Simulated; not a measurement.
Electric field gradients in Tl$_{3}$Hg

All numbers below come from DFT PBEsol, scalar-relativistic, plane waves, PAW. Plane waves to 420 eV; Γ-centred k mesh 10×10×10; Fermi-Dirac smearing of 0.15 eV. No spin polarisation.

Relaxed structure:
```
Tl Hg
1.0
     4.77946    0.00000    0.00000
     0.00000    4.77946    0.00000
     0.00000    0.00000    4.77946
Tl Hg
3 1
Direct
  0.00000 0.50000 0.50000
  0.50000 0.00000 0.50000
  0.50000 0.50000 0.00000
  0.00000 0.00000 0.00000
```

In a metal these results depend on the k mesh and the smearing. Spin–orbit coupling is left out, which matters for gradients at heavy nuclei.

Question: Give V_zz (10²¹ V/m²) and the asymmetry η at each distinct site.

Answer:
| atom | V_zz | η |
| --- | --- | --- |
| Tl (atom 1) | -3.86 | 0.00 |
| Hg (atom 4) | 0.000 | zero by symmetry |

Whether Tl3Hg exists in this form wasn't checked.

Cost: the run behind this (4 atoms in its input, 2 SCF iterations) took 4.9 s on 2 threads (processor not recorded). The program was a development build.
